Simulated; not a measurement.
Values for one crystal, relaxed and computed with DFT-PBEsol with PAW potentials; other levels are named.

Volume per atom: 12.42 Å³
Electronic character: metallic (no gap)
Density of states at the Fermi level: 0.30 states/eV per atom (mean over ±0.08 eV)
Bulk modulus (Birch–Murnaghan fit): 166 GPa
Pressure derivative B′: 4.4
Young's modulus: 320 GPa
Hill bulk and shear moduli: 168 and 135 GPa

### Question
Pick the material that matches.
A) SnC, CsCl type
B) OsC, CsCl type
C) TaC, CsCl type
D) Ti3AlC2, P6_3/mmc (Ti on 4f, Ti on 2a, Al on 2b, C on 4f)

### Answer
D, Ti3AlC2, P6_3/mmc (Ti on 4f, Ti on 2a, Al on 2b, C on 4f)

The first step of the workflow began from a Materials Project structure, measured or hypothetical; the Crystallography Open Database files this formula in space group No. 194, but the cells were not matched. Whether it is the stable phase at ambient conditions was not checked. Symmetry was held in the PBEsol relaxation; its stability against distortions is not shown here. The run is not spin-polarised. As this level gives no gap, shear constants depend on the k-mesh and smearing (Fermi–Dirac, 0.1 eV here).

Potentials: the earlier of the program's two PAW sets. The files were generated under PBE; for other functionals the program regenerates the frozen cores, and for LDA and PBEsol the local potential too.
